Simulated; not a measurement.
**Question.** HfTe$_{2}$ (CdI2 type, P-3m1) is relaxed with PBE (plane waves, PAW). What lattice parameters of the conventional cell result?

**Answer.** a = 3.980 Å, c = 7.201 Å.

**Question.** Give the free coordinates with the occupied sites.

**Answer.** In one choice of origin and axes:

```tsv
atom	site	symmetry	x	y	z
Hf	1a	-3m.	0.0000	0.0000	0.0000
Te	2d	3m.	0.3333	0.6667	0.2458
```

**Question.** Is it a metal or does it have a gap at this level?

**Answer.** No gap at this level.

The first step of the workflow began from a Materials Project structure, measured or hypothetical; the Crystallography Open Database copy checked does not list it. Its standing as an ambient phase is unchecked. Symmetry was held in the PBE relaxation; its stability against distortions is not shown here. The run is not spin-polarised. A crystal of weakly bound layers computed without a dispersion correction: the cell and the soft elastic constants depend strongly on that. Spin–orbit coupling is left out wherever it is not named.

Potentials: the earlier of the program's two PAW sets.
